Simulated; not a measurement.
Na₂Se (anti-fluorite) is sheared across one {100} plane: the third cell vector gains the shift, so faults repeat every 10.2 Å. The cut lies between planes 1.69 Å apart; the cell height is held.

```
CELL_PARAMETERS angstrom
      4.78859     0.00000     0.00000
      0.00000     4.78859     0.00000
      2.39429     2.39429    10.15813
ATOMIC_POSITIONS crystal
  Na 0.91667 0.41667 0.08333
  Na 0.25000 0.75000 0.41667
  Na 0.58333 0.08333 0.75000
  Na 0.41667 0.91667 0.08333
  Na 0.75000 0.25000 0.41667
  Na 0.08333 0.58333 0.75000
  Se 0.00000 0.00000 0.91667
  Se 0.33333 0.33333 0.25000
  Se 0.66667 0.66667 0.58333
```

In-plane vectors a = (4.789, 0.000) Å, b = (0.000, 4.789) Å, area 22.93 Å². The shift is s times the vector a + b (length 6.772 Å), so s = 1 restores the start. The shift is rigid: no atom relaxes. γ = [E(shift) − E(0)] / area.

All values below come from PBEsol (plane waves to 420 eV, PAW, scalar-relativistic). k mesh 6×6×6 (Γ-centred), Fermi-Dirac smearing 0.05 eV. Energies are extrapolated to zero smearing. Faults lie only 10.2 Å apart, and holding the cell height and the atoms raises γ above its relaxed value. Na2Se was relaxed with its symmetry unable to fall. γ is measured from zero shift.

```csv
s,γ (mJ/m²)
0.000,0
0.083,withheld
0.167,527
0.250,817
0.333,790
0.417,614
0.500,535
0.583,614
0.667,790
0.750,817
0.833,527
0.917,withheld
```

Task: Fit a Fourier form (three harmonics of 1 − cos and sin) to the given rows and predict γ at s = 0.917.

Result: Least squares on the 10 given rows: γ = (260.0)·[1 − cos(2πs)] + (270.9)·[1 − cos(4πs)], in mJ/m²; root-mean-square residual 10.2 mJ/m². At 0.917 the fit gives 170 mJ/m²; the calculation gives 154 mJ/m², so the interpolation is off by 16 (+10.4 %). 

(The slope of γ gives the shear force per area between the displaced halves; near zero shift its curvature is an elastic stiffness.)
